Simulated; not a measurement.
Ta2Si:
```xyz
6
Lattice="-3.0455 3.0455 2.5054 3.0455 -3.0455 2.5054 3.0455 3.0455 -2.5054" Properties=species:S:1:pos:R:3 pbc="T T T"
Ta     2.0534     0.9921     2.5054
Ta     0.9921     2.0534     0.0000
Ta    -0.9921     2.0534     2.5054
Ta     4.0376     0.9921     0.0000
Si     0.0000     0.0000     1.2527
Si     0.0000     0.0000     3.7582
```

Relaxed with LDA.

Decompose the optical modes at the zone centre into irreducible representations, and say which are infrared and Raman allowed.

Point group 4/mmm: Γ_opt = A1g + 2A2g + A2u + B1g + B1u + B2g + 2Eg + 2Eu. Infrared: A2u, Eu. Raman: A1g, B1g, B2g, Eg.

Assign frequencies (DFPT, plane-wave PAW LDA).

A2g 112, Eu 115, Eg 115, B1u 159, B1g 167, A1g 168, B2g 168, A2u 314, Eg 407, Eu 426, A2g 441 cm⁻¹.

Subscripts of B labels follow the axes of the standard setting.

Space group I4/mcm. The first step of the workflow began from a Materials Project structure, measured or hypothetical; the Crystallography Open Database copy checked does not list it. Its standing as an ambient phase is unchecked. Symmetry was held in the LDA relaxation; of distortions, only those at the zone centre were tested. The run is not spin-polarised. As this level gives no gap, phonon frequencies hold no LO–TO term and depend on the k-mesh and smearing (Fermi–Dirac, 0.1 eV here). Spin–orbit coupling is left out wherever it is not named.

Potentials: the later of the program's two PAW sets.
